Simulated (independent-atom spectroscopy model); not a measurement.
**CdAs: ion backscattering**

Material: CdAs, density 6.473 g/cm³ (from a DFT-relaxed cell). Simulated ion backscattering from a thin film (Rutherford cross sections with L'Ecuyer screening, mean atomic weights, no energy loss or resonances); ideal resolution, and atoms about as light as the ion give no peak.

Input settings:

```yaml
task: "rbs"
elements: ["Cd", "As"]
counts: [1, 1]
density: 6.473   # g/cm^3
ion: "He"
ion_energy: 2.0   # MeV
scattering_angle: 160   # deg
```

Conditions: 2 MeV ⁴He ions, scattering angle 160°.

| energy (keV) | assignment | relative intensity | kinematic factor | cross section (b/sr) |
| --- | --- | --- | --- | --- |
| 1625 | As | 47.3 | 0.8126 | 1.48 |
| 1742 | Cd | 100.0 | 0.8709 | 3.14 |

Question: How do the shares of the listed intensity compare with the atomic fractions?

Answer: Cd: 67.9 % of the intensity, 50.0 % of the atoms; As: 32.1 % of the intensity, 50.0 % of the atoms. The Rutherford cross section grows roughly as Z².
